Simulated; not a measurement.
Input:

Input:
```yaml
crystal:
  lattice:
    - [-2.115, 2.115, 2.115]
    - [2.115, -2.115, 2.115]
    - [2.115, 2.115, -2.115]
  atoms:
    - { symbol: Na, position: [0.0, 0.0, 0.0] }
kpoints:
  mp_grid: { grid: [11, 11, 11] }
basis: { xc_grid: 2 }
hamiltonian:
  xc: lda
  pseudopotentials: { paw: { folder: ./paw }, kind: paw }
scf:
  occupations: { method: gaussian, width: 0.1 }
relax:
  f_tol: 0.02
  max_steps: 150
  cell: {}
output: { eigenvalues: true }
```

Output (shortened):

```
Pseudopotential: Na, paw, valence charge 9
Functional definition: SPW92
Crystal: 1 atoms, lattice volume = 37.843 Å³
Basis set: ecut = 420 eV, 683 PW (Γ), exchange–correlation on 50×50×50 points (8 copies of the dense FFT grid, shifted against one another)
Bands: 9, of which v1, the nominal top of the filled ones, is band 5 counted from 1 (4 counted from 0)
Symmetry: 48 space group operations
Space group: Im-3m (ITA 229), of the structure as read, at distance tolerance 3.4e-5 Å
k-points: 56 of 1331
SCF iter   1: F=—  HF=-1466.609680 eV  |F-HF|=—  |Δ(HF+E_count)|=         —  Δρ=8.70e-3  dr2=2.27e-2  ethr=3.10e-3  ⟨swp⟩=5.7  Hψ=3286  notcnv=0
preconditioner: auto → none
SCF iter   2: F=—  HF=-1466.597484 eV  |F-HF|=—  |Δ(HF+E_count)|=   1.22e-2  Δρ=1.48e-3  dr2=1.68e-3  ethr=2.52e-4  ⟨swp⟩=2.6  Hψ=1400  notcnv=0  defer=18
SCF iter   3: F=—  HF=-1466.597195 eV  |F-HF|=—  |Δ(HF+E_count)|=   2.89e-4  Δρ=6.05e-4  dr2=1.88e-4  ethr=1.87e-5  ⟨swp⟩=1.0  Hψ=490  notcnv=0  defer=18
SCF iter   4: F=—  HF=-1466.597184 eV  |F-HF|=—  |Δ(HF+E_count)|=   1.04e-5  Δρ=3.23e-5  dr2=1.10e-7  ethr=2.09e-6  ⟨swp⟩=1.7  Hψ=645  notcnv=0  defer=18
SCF iter   5: F=—  HF=-1466.597185 eV  |F-HF|=—  |Δ(HF+E_count)|=   9.97e-7  Δρ=4.24e-6  dr2=3.97e-9  ethr=1.11e-9  ⟨swp⟩=7.2  Hψ=2723  notcnv=0
SCF iter   6: F=-1466.597185 eV  HF=-1466.597185 eV  |F-HF|=9.32e-12  |Δ(HF+E_count)|=   2.48e-9  Δρ=1.72e-7  dr2=9.09e-12  ethr=4.41e-11  ⟨swp⟩=1.5  Hψ=1495  notcnv=0
SCF 1 converged in 6 iterations: F = -1466.597185 eV  dr2 = 9.09e-12
relax step   1: F+E_penalty+E_count = -1466.59718541 eV  Δ(F+E_penalty+E_count) = +0.000e0 eV  max|allowed force component| = 0.000e0 eV/Å  Δτ_max = 0.0000 Å  P = -0.933 GPa  Ω = 37.843 Å³  (6 SCF iters, dr2 threshold 1.00e-7 eV, accepted)
Crystal: 1 atoms, lattice volume = 36.999 Å³
iter 1 solved again at ethr=1.15e-7 eV; its pass at ethr=3.10e-3 eV (dr2=1.03e-5 eV) is discarded
SCF iter   1: F=—  HF=-1466.601774 eV  |F-HF|=—  |Δ(HF+E_count)|=         —  Δρ=1.62e-4  dr2=1.09e-5  ethr=1.15e-7  ⟨swp⟩=3.0  Hψ=5182  notcnv=0
preconditioner: auto → none
SCF iter   2: F=—  HF=-1466.601769 eV  |F-HF|=—  |Δ(HF+E_count)|=   5.23e-6  Δρ=5.43e-5  dr2=1.08e-6  ethr=1.15e-7  ⟨swp⟩=2.0  Hψ=672  notcnv=0
SCF iter   3: F=-1466.601769 eV  HF=-1466.601769 eV  |F-HF|=2.55e-8  |Δ(HF+E_count)|=   3.76e-7  Δρ=1.69e-5  dr2=8.07e-8  ethr=1.11e-9  ⟨swp⟩=3.6  Hψ=1997  notcnv=0
SCF 2 converged in 3 iterations: F = -1466.601769 eV  dr2 = 8.07e-8
relax step   2: F+E_penalty+E_count = -1466.60176881 eV  Δ(F+E_penalty+E_count) = -4.583e-3 eV  max|allowed force component| = 0.000e0 eV/Å  Δτ_max = 0.0000 Å  P = -0.803 GPa  Ω = 36.999 Å³  energy of the carried Pulay correction = +4.218e-6 eV  (3 SCF iters, …
Crystal: 1 atoms, lattice volume = 32.503 Å³
Basis set: ecut = 420 eV, 627 PW (Γ), exchange–correlation on 50×50×50 points (8 copies of the dense FFT grid, shifted against one another)
iter 1 solved again at ethr=4.55e-6 eV; its pass at ethr=3.10e-3 eV (dr2=4.09e-4 eV) is discarded
SCF iter   1: F=—  HF=-1466.611743 eV  |F-HF|=—  |Δ(HF+E_count)|=         —  Δρ=1.06e-3  dr2=4.28e-4  ethr=4.55e-6  ⟨swp⟩=2.3  Hψ=5234  notcnv=0
preconditioner: auto → none
SCF iter   2: F=—  HF=-1466.611546 eV  |F-HF|=—  |Δ(HF+E_count)|=   1.98e-4  Δρ=3.75e-4  dr2=4.45e-5  ethr=4.55e-6  ⟨swp⟩=2.0  Hψ=672  notcnv=0
SCF iter   3: F=—  HF=-1466.611531 eV  |F-HF|=—  |Δ(HF+E_count)|=   1.50e-5  Δρ=1.12e-4  dr2=3.41e-6  ethr=4.94e-7  ⟨swp⟩=1.0  Hψ=504  notcnv=0
SCF iter   4: F=-1466.611530 eV  HF=-1466.611530 eV  |F-HF|=6.37e-9  |Δ(HF+E_count)|=   7.87e-7  Δρ=2.86e-6  dr2=1.43e-9  ethr=1.11e-9  ⟨swp⟩=4.6  Hψ=2957  notcnv=0
SCF 3 converged in 4 iterations: F = -1466.611530 eV  dr2 = 1.43e-9
relax step   3: F+E_penalty+E_count = -1466.61153000 eV  Δ(F+E_penalty+E_count) = -9.761e-3 eV  max|allowed force component| = 0.000e0 eV/Å  Δτ_max = 0.0000 Å  P = +0.217 GPa  Ω = 32.503 Å³  energy of the carried Pulay correction = +2.839e-5 eV  (4 SCF iters, …
Crystal: 1 atoms, lattice volume = 33.365 Å³
iter 1 solved again at ethr=2.70e-7 eV; its pass at ethr=3.10e-3 eV (dr2=2.43e-5 eV) is discarded
SCF iter   1: F=—  HF=-1466.612019 eV  |F-HF|=—  |Δ(HF+E_count)|=         —  Δρ=2.31e-4  dr2=2.22e-5  ethr=2.70e-7  ⟨swp⟩=3.0  Hψ=5135  notcnv=0
preconditioner: auto → none
SCF iter   2: F=—  HF=-1466.612009 eV  |F-HF|=—  |Δ(HF+E_count)|=   1.03e-5  Δρ=8.59e-5  dr2=2.51e-6  ethr=2.47e-7  ⟨swp⟩=2.3  Hψ=708  notcnv=0
SCF iter   3: F=—  HF=-1466.612008 eV  |F-HF|=—  |Δ(HF+E_count)|=   9.06e-7  Δρ=2.40e-5  dr2=1.76e-7  ethr=2.79e-8  ⟨swp⟩=1.0  Hψ=504  notcnv=0
SCF iter   4: F=-1466.612008 eV  HF=-1466.612008 eV  |F-HF|=2.76e-10  |Δ(HF+E_count)|=   4.91e-8  Δρ=6.54e-7  dr2=6.33e-11  ethr=1.11e-9  ⟨swp⟩=4.8  Hψ=2254  notcnv=0
SCF 4 converged in 4 iterations: F = -1466.612008 eV  dr2 = 6.33e-11
relax step   4: F+E_penalty+E_count = -1466.61200798 eV  Δ(F+E_penalty+E_count) = -4.780e-4 eV  max|allowed force component| = 0.000e0 eV/Å  Δτ_max = 0.0000 Å  P = -0.032 GPa  Ω = 33.365 Å³  energy of the carried Pulay correction = +2.352e-5 eV  (4 SCF iters, …
Crystal: 1 atoms, lattice volume = 33.365 Å³
Basis set: ecut = 420 eV, 627 PW (Γ), exchange–correlation on 48×48×48 points (8 copies of the dense FFT grid, shifted against one another)
iter 1 solved again at ethr=5.54e-8 eV; its pass at ethr=3.10e-3 eV (dr2=4.99e-6 eV) is discarded
SCF iter   1: F=—  HF=-1466.611974 eV  |F-HF|=—  |Δ(HF+E_count)|=         —  Δρ=4.06e-5  dr2=7.16e-8  ethr=5.54e-8  ⟨swp⟩=3.9  Hψ=5035  notcnv=0
preconditioner: auto → none
SCF iter   2: F=—  HF=-1466.611974 eV  |F-HF|=—  |Δ(HF+E_count)|=   1.88e-7  Δρ=1.80e-5  dr2=1.32e-8  ethr=7.96e-10  ⟨swp⟩=2.4  Hψ=700  notcnv=0
SCF iter   3: F=—  HF=-1466.611974 eV  |F-HF|=—  |Δ(HF+E_count)|=   1.22e-8  Δρ=3.66e-6  dr2=5.48e-10  ethr=1.46e-10  ⟨swp⟩=1.0  Hψ=504  notcnv=0
SCF iter   4: F=-1466.611974 eV  HF=-1466.611974 eV  |F-HF|=4.55e-13  |Δ(HF+E_count)|=  4.24e-10  Δρ=4.15e-8  dr2=1.68e-13  ethr=1.00e-12  ⟨swp⟩=4.3  Hψ=2190  notcnv=0
SCF 5 converged in 4 iterations: F = -1466.611974 eV  dr2 = 1.68e-13
relax step   5: F+E_penalty+E_count = -1466.61197393 eV  Δ(F+E_penalty+E_count) = +3.405e-5 eV  max|allowed force component| = 0.000e0 eV/Å  Δτ_max = 0.0000 Å  P = -0.032 GPa  Ω = 33.365 Å³  stress off target by 3.17e-2 GPa  SCF on the basis re-selected at …
basis re-selected at this cell: Δ(F+E_penalty+E_count) = +3.405e-5 eV, ΔP = +0.000 GPa vs the last step
SCF converged after 4 iterations
Stability not checked: this state was not tested for a lower state beside it, because too few of the mixer's solves of this state at the end of the SCF gave a …
Free energy (F): -1466.611974 eV
Harris-Foulkes:  -1466.611974 eV  (|F-HF|=4.55e-13)
Internal energy: -1466.610295 eV  (E = F + TS)
E sigma→0 (E₀):  -1466.611134 eV
Entropy (-TS):   -0.001679 eV (-1.679 meV/atom)
Fermi energy:    1.983539 eV
--- Per-component energies (eV) ---
  E_band       = -237.997790
  E_kinetic    = 113.077176
  E_local      = -1565.893628  (includes V_loc(G=0)·N_el)
  E_nonlocal   = 278.928104
  E_hartree    = 540.719663
  E_xc         = -35.497593
  E_vxc        = -46.194344  (∫ρ·V_xc dr)
  E_paw        = -274.832947  (= ΣΔE_a)
  E_vpaw       = -99.354449  (= ΣTr[D̂ρ^β])
  E_aug_tail   = 0.000017  (compensation charges beyond the density's cutoff)
  E_ewald      = -523.251976
  E_core_change = 0.140890  (= ΣΔE_core)
  E_smearing   = -0.001679  (= −TS)
  E_closure    = 0.000000  (closes the sum)
  Σ components = -1466.611974   (vs F -1466.611974, Δ=0.00e0)
  [band-id]    e_kinetic+e_local+e_nonlocal+2·e_hartree+e_vxc+e_vpaw+e_augmentation_tail = -237.997797   (vs E_band -237.997790, Δ=-7.54e-6)
--- Forces (eV/Å), atoms counted from 1 ---
  atom   1  Na     0.00000000     0.00000000     0.00000000
  max |Σ_I F_I| component: 0.0 eV/Å
--- Stress (GPa, compression-positive) ---
       -0.031739       0.000000       0.000000
        0.000000      -0.031739       0.000000
        0.000000       0.000000      -0.031739
  P = ⅓ Tr σ = -0.0317 GPa (-0.317 kbar)
--- Band table (eV; the first three rows and the last of 56) ---
  k-point 0: bands = ["-50.4435", "-22.9280", "-22.9280", "-22.9280", "-1.5466", "14.2856", "14.2856", "14.2856", "15.4587"]
  k-point 1: bands = ["-50.4432", "-22.9322", "-22.9294", "-22.9280", "-1.3901", "12.5822", "13.4693", "13.8015", "14.4818"]
  k-point 2: bands = ["-50.4424", "-22.9435", "-22.9331", "-22.9280", "-0.9237", "10.0996", "12.3791", "13.0373", "13.4498"]
  k-point 55: bands = ["-50.4372", "-22.9655", "-22.9648", "-22.9648", "5.6570", "6.7906", "7.2451", "7.2451", "8.0825"]
--- Relaxed structure (4 steps of the walk, 4 accepted, 1 SCFs on fresh bases) ---
  F+E_penalty+E_count = -1466.61197393 eV   max|allowed force component| = 0.000e0 eV/Å   (the final SCF, on the basis selected at the relaxed cell)
  cell:  # Å, volume = 33.3647 Å³
    - [-2.0280369599984196, 2.0280369599984196, 2.0280369599984196]
    - [2.0280369599984196, -2.0280369599984196, 2.0280369599984196]
    - [2.0280369599984196, 2.0280369599984196, -2.0280369599984196]
  atoms:
    - { symbol: Na, position: [0.0, 0.0, 0.0] }
```

Cost: around 7 core-seconds (rough) on shared cores.

The LDA relaxation kept the symmetry of its start.

Potentials: the earlier of the program's two PAW sets. The files were generated under PBE; for other functionals the program regenerates the frozen cores, and for LDA and PBEsol the local potential too.

The program is a plane-wave DFT code.
